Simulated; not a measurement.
Data:

TiPbO3:
```cif
data_O3PbTi
_chemical_formula_sum 'Pb1 Ti1 O3'
_space_group_name_H-M_alt 'P 1'
_space_group_IT_number 1
_cell_length_a 3.93496
_cell_length_b 3.93496
_cell_length_c 3.93496
_cell_angle_alpha 90.000
_cell_angle_beta 90.000
_cell_angle_gamma 90.000
loop_
_space_group_symop_operation_xyz
  'x, y, z'
loop_
_atom_site_label
_atom_site_type_symbol
_atom_site_fract_x
_atom_site_fract_y
_atom_site_fract_z
_atom_site_occupancy
Pb1 Pb 0.00000 0.00000 0.00000 1
Ti1 Ti 0.50000 0.50000 0.50000 1
O1 O 0.00000 0.50000 0.50000 1
O2 O 0.50000 0.50000 0.00000 1
O3 O 0.50000 0.00000 0.50000 1
```

This is the r²SCAN-relaxed structure.

Q: All from r²SCAN (plane waves, PAW), unless another level is named. Predict the electron effective mass, band 1 of 3 at the edge.

A: 1.0 along [110], 0.78 along [111] (mₑ).

Q: Next, the hole effective mass with spin–orbit coupling?

A: 0.23, 0.75, 0.75 mₑ (principal values).

Q: What about the gap with spin–orbit coupling?

A: 1.88 eV.

Space group Pm-3m (cubic perovskite). This is a known high-temperature phase of the composition, computed here at zero pressure and temperature. Symmetry was held in the r²SCAN relaxation. At this level the phase is dynamically unstable (imaginary phonons). The run is not spin-polarised. Scalar-relativistic: spin–orbit coupling is off unless named, which matters more the heavier the elements.

Potentials: the later of the program's two PAW sets.
